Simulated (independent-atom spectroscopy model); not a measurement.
Simulated for a thin foil from relativistic binary-encounter-Bethe cross sections with tabulated yields, Coster-Kronig feeding and branching; no absorption or detector response. Only a fixed set of main lines is modelled (Kα, Kβ; from Sc Lℓ, Lη, Lα, Lβ1-4,6,15, Lγ1-3; from Gd Mα and Mβ, which are rough), and Siegbahn partners within 80 eV are merged at their weighted mean. Lines under 0.5 % are left out. Conditions: 300 keV beam, spectrum up to 40 keV.

Q: Which composition gives this spectrum?

```csv
energy (keV),relative intensity
0.615,7.4
0.628,2.0
0.705,69.9
0.718,20.0
0.792,4.0
1.037,4.6
1.068,1.8
1.188,94.8
1.219,40.1
1.291,31.4
1.291,5.2
1.328,11.9
5.743,2.0
6.400,100.0
6.491,47.9
6.534,0.57
7.058,13.4
7.204,4.1
7.248,21.2
7.370,5.7
7.636,8.1
8.426,3.7
8.737,2.4
9.876,85.2
10.980,12.2
```

In this model the signal per atom, relative to the largest, is 1.00 for the peak at 6.400, 0.948 for the peak at 1.188, 0.958 for the peak at 6.491.

A. DyFe₂Ge₂
B. Dy₂FeGe₄
C. DyFeGe₂
D. DyFe₄Ge₂

A: A. Assignments: 0.615 Fe Lℓ, 0.628 Fe Lη, 0.705 Fe Lα1,2, 0.718 Fe Lβ1, 0.792 Fe Lβ3,4, 1.037 Ge Lℓ, 1.068 Ge Lη, 1.188 Ge Lα1,2, 1.219 Ge Lβ1, 1.291 Dy Mα1,2, 1.291 Ge Lβ3,4, 1.328 Dy Mβ, 5.743 Dy Lℓ, 6.400 Fe Kα1,2, 6.491 Dy Lα1,2, 6.534 Dy Lη, 7.058 Fe Kβ1,3, 7.204 Dy Lβ4, 7.248 Dy Lβ1, 7.370 Dy Lβ3, 7.636 Dy Lβ2,15, 8.426 Dy Lγ1, 8.737 Dy Lγ2,3, 9.876 Ge Kα1,2, 10.980 Ge Kβ1,3. Intensity over signal per atom gives Fe 100.0/1.00 ≈ 100, Ge 94.8/0.948 ≈ 100, Dy 47.9/0.958 ≈ 50, in the ratio 2 : 2 : 1.
